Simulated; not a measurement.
TiPt₃ (Cu3Au type), relaxed and computed with several functionals (plane waves, PAW). Much of their spread follows the volume that each gives.

```csv
functional,V (Å³/atom),"highest Γ mode, no LO–TO term (cm⁻¹)"
LDA,14.52,?
PBE,15.38,168
PBEsol,14.82,179
r²SCAN,15.07,174
```

Task: Fit a straight line to ln ω against ln V and predict the withheld value.

Result: Least squares on the 3 shown rows: ln ω = -1.71 × ln V + (9.798), with a scatter of 0 %. For LDA this gives 185. The run itself gave 183, slightly below the line and outside the scatter of the three fitted rows.

All cells were relaxed under the symmetry of their starts (and spin orders); stability against distortions was not tested throughout. Rows with no word on spin ran without spin polarisation. Spin–orbit coupling is left out wherever it is not named.

Potentials: the later of the program's two PAW sets.

The program is a plane-wave DFT code.
